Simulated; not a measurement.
TaN:
```
TaN
1.0
    0.00000     2.19802     2.19802
    2.19802     0.00000     2.19802
    2.19802     2.19802     0.00000
Ta N
1 1
Direct
  0.50000   0.50000   0.50000
  0.00000   0.00000   0.00000
```

Relaxed with r²SCAN. Special points in fractions of this cell's reciprocal vectors: Γ (0.000, 0.000, 0.000); X (0.500, 0.000, 0.500); U (0.625, 0.250, 0.625); K (0.375, 0.375, 0.750); L (0.500, 0.500, 0.500); W (0.500, 0.250, 0.750).

Q: List the band energies nearest the Fermi level at these points for DFT-r²SCAN with PAW potentials.

A: In eV from the Fermi level; about four levels below and three above (degenerate sets whole), none deeper than 8.9 eV; … stands for higher levels left out; points with the same levels are listed once.

```
k                                below           above
-  -----------------------------------  --------------
Γ  -4.17 -4.17 -4.17 -2.15 -2.15 -2.15     0.19 0.19 …
X              -7.08 -5.61 -5.01 -5.01  2.28 3.58 3.58
U              -8.08 -7.23 -6.56 -2.31  2.53 2.59 4.79
L                          -7.98 -7.98  1.95 1.95 2.08
W              -7.18 -7.18 -0.21 -0.21     3.60 4.24 …
```

Space group Fm-3m (rock salt). This is a known high-temperature phase of the composition, computed here at zero pressure and temperature. The cell was relaxed with r²SCAN under the symmetry of its start; whether a distortion lowers the energy is not shown. No spin polarisation was allowed. Spin–orbit coupling is left out wherever it is not named.

Potentials: the earlier of the program's two PAW sets. The files were generated under PBE; for other functionals the program regenerates the frozen cores, and for LDA and PBEsol the local potential too.
